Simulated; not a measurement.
**antiAuCu3-structured Th3Au**

Computed with an electronic-structure code (plane waves, PAW, 420 eV cutoff): PBEsol, scalar-relativistic, no spin polarisation, 8×8×8 k-mesh, Gaussian smearing of 0.05 eV. The datasets are the program's generated set soft_2.

```xyz
4
Lattice="4.7743 0.0000 0.0000 0.0000 4.7743 0.0000 0.0000 0.0000 4.7743" Properties=species:S:1:pos:R:3 pbc="T T T"
Th    0.0000    2.3871    2.3871
Th    2.3871    2.3871    0.0000
Th    2.3871    0.0000    2.3871
Au    0.0000    0.0000    0.0000
```

This is a trial structure made by placing the elements on a prototype's sites, so it needn't be the stable form.

The cell above was scaled in volume, its shape and atoms being fixed by the lattice's symmetry. Energies are counted from the cell above.

Cell and atoms are those of this level's equilibrium.

| V (Å³/atom) | ΔE (meV/atom) | P from the stress (GPa) |
| --- | --- | --- |
| 26.118 | 11.33 | 3.55 |
| 26.662 | 2.62 | 1.64 |
| 27.206 | 0.00 | -0.05 |
| 27.750 | 2.79 | -1.59 |
| 28.294 | 10.55 | -2.99 |

Problem. Do the energies and the pressures agree? Compare −ΔE/ΔV between neighbouring points (1 meV/Å³ = 0.1602 GPa) with the mean of their pressures.

Solution. 
```csv
interval (Å³/atom),−ΔE/ΔV (GPa),mean P (GPa)
26.12 to 26.66,2.6,2.6
26.66 to 27.21,0.8,0.8
27.21 to 27.75,-0.8,-0.8
27.75 to 28.29,-2.3,-2.3
```
They differ by 0.03 GPa at most.

Problem. What do the two routes give for V0, B0 and B0′?

Solution. A third-order Birch–Murnaghan fit of the energies: V0 = 27.19 Å³/atom, B0 = 81 GPa, B0′ = 4.0. A polynomial of P in ln V, with B = −dP/d ln V at P = 0: V0 = 27.19 Å³/atom, B0 = 81 GPa, B0′ = 4.2.

B0·V0 = 80.5 GPa × 27.19 Å³ = 13.67 eV/atom sets the scale: near the minimum ΔE ≈ ½ B0 V0 x², with x = V/V0 − 1, and a pressure of 0.8 GPa squeezes the volume by about 1 %. At the ends of the curve: x = −3.9 % predicts 10.6 meV/atom and the run gives 11.3; x = +4.1 % predicts 11.3 meV/atom and the run gives 10.6. Compression costs more and expansion less than the parabola says, since the crystal stiffens as it shrinks; B0′ measures that.

Scalar-relativistic only: spin–orbit splittings of the heavy atoms' levels are missing. The run is a metal.

Run times: 5 of the runs behind this (PBEsol single point; inputs of 4 atoms) took 4.3 to 17 s of wall time each (median 4.7 s), on 4 threads (processor not recorded). The program was a development build.
